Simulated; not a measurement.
LiMgBN$_{2}$ in space group I-4m2 (No. 119; Li on 2d, Mg on 2c, B on 2b, N on 4e) at seven volumes, DFT-r²SCAN with PAW potentials, shape and atoms relaxed at each. One row is withheld.

```
V (Å³/atom)  P (GPa)  gap on the k-mesh (eV)
-----------  -------  ----------------------
11.457          9.58                    3.27
11.835          5.90                    3.16
12.212             ?                       ?
12.590          0.00                    2.97
12.968         -2.35                    2.88
13.345         -4.37                    2.80
13.723         -6.10                    2.72
```

Question: Fit the shown pressures and predict the withheld one.

Answer: P = (3/2)B₀(x^(7/2) − x^(5/2))[1 + (3/4)(B′ − 4)(x − 1)] with x = (V₀/V)^(2/3). Least squares on the six rows gives V₀ = 12.590 Å³/atom, B₀ = 84.2 GPa, B′ = 4.00. At V = 12.212, x = 1.0205 and P = 2.73 GPa. The run itself gave 2.74 GPa.

Question: Do the same for the gap.

Answer: A parabola in y = ln(V/V₀) gives E_g = 2.97 + (-3.0)y + (2)y² eV; at y = -0.0305 that is 3.06 eV. The run gave 3.06 eV.

The workflow started from a Materials Project entry (that database holds measured and hypothetical structures alike); the Crystallography Open Database copy checked does not list it. With Li and Mg taken as one species the cell has the higher symmetry I4/mmm, so it may be an ordered model of a mixed-site phase. Whether it is the stable phase at ambient conditions was not checked. The r²SCAN relaxation kept the symmetry of its start; its stability against distortions is not shown here.

Potentials: the later of the program's two PAW sets.
